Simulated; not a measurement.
PtS:
```xyz
4
Lattice="3.4754 0.0000 0.0000 0.0000 3.4754 0.0000 0.0000 0.0000 6.0668" Properties=species:S:1:pos:R:3 pbc="T T T"
Pt     1.7377     0.0000     3.0334
Pt     0.0000     1.7377     0.0000
S      0.0000     0.0000     4.5501
S      0.0000     0.0000     1.5167
```

Relaxed with PBEsol. Special points in fractions of this cell's reciprocal vectors: Γ (0.000, 0.000, 0.000); X (0.000, 0.500, 0.000); M (0.500, 0.500, 0.000); Z (0.000, 0.000, 0.500); R (0.000, 0.500, 0.500); A (0.500, 0.500, 0.500).

Task: List the band energies nearest the valence-band maximum at these points for PBEsol with spin–orbit coupling (plane waves, PAW).

Result: In eV from the valence-band maximum; about four levels below and three above (degenerate sets whole), none deeper than 8.9 eV; points with the same levels are listed once.

```csv
k,below,above
Γ,-1.79 -1.79 -1.65 -1.65,3.19 3.19 3.50 3.50
X,-0.49 -0.49 -0.43 -0.43,1.00 1.00 2.53 2.53
M,-0.26 -0.26 0.00 0.00,0.45 0.45 0.90 0.90
Z,-0.47 -0.47 -0.47 -0.47,1.34 1.34 1.34 1.34
R,-1.91 -1.91 -0.56 -0.56,2.02 2.02 3.43 3.43 3.43 3.43
A,-0.35 -0.35 -0.35 -0.35,1.57 1.57 1.57 1.57
```

Space group P4_2/mmc. The first step of the workflow began from a Materials Project structure, measured or hypothetical; the Crystallography Open Database files this formula in space group No. 131, but the cells were not matched. Whether it is the stable phase at ambient conditions was not checked. The cell was relaxed with PBEsol under the symmetry of its start; its stability against distortions is not shown here. No spin polarisation was allowed.

Potentials: the later of the program's two PAW sets.
